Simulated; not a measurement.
InPd:
```cif
data_InPd
_chemical_formula_sum 'In1 Pd1'
_space_group_name_H-M_alt 'P 1'
_space_group_IT_number 1
_cell_length_a 3.30538
_cell_length_b 3.30538
_cell_length_c 3.30538
_cell_angle_alpha 90.000
_cell_angle_beta 90.000
_cell_angle_gamma 90.000
loop_
_space_group_symop_operation_xyz
  'x, y, z'
loop_
_atom_site_label
_atom_site_type_symbol
_atom_site_fract_x
_atom_site_fract_y
_atom_site_fract_z
_atom_site_occupancy
In1 In 0.00000 0.00000 0.00000 1
Pd1 Pd 0.50000 0.50000 0.50000 1
```

Relaxed with PBE.

**Question.** Decompose the optical modes at the zone centre into irreducible representations, and say which are infrared and Raman allowed.

**Answer.** Point group m-3m: Γ_opt = T1u. Infrared: T1u. Raman: none.

**Question.** Assign frequencies (DFPT, plane-wave PAW PBE).

**Answer.** T1u 131 cm⁻¹.

Space group Pm-3m (CsCl type). Symmetry was held in the PBE relaxation; of distortions, only those at the zone centre were tested. The run is not spin-polarised. As this level gives no gap, phonon frequencies hold no LO–TO term and depend on the k-mesh and smearing (Fermi–Dirac, 0.1 eV here).

Potentials: the later of the program's two PAW sets.
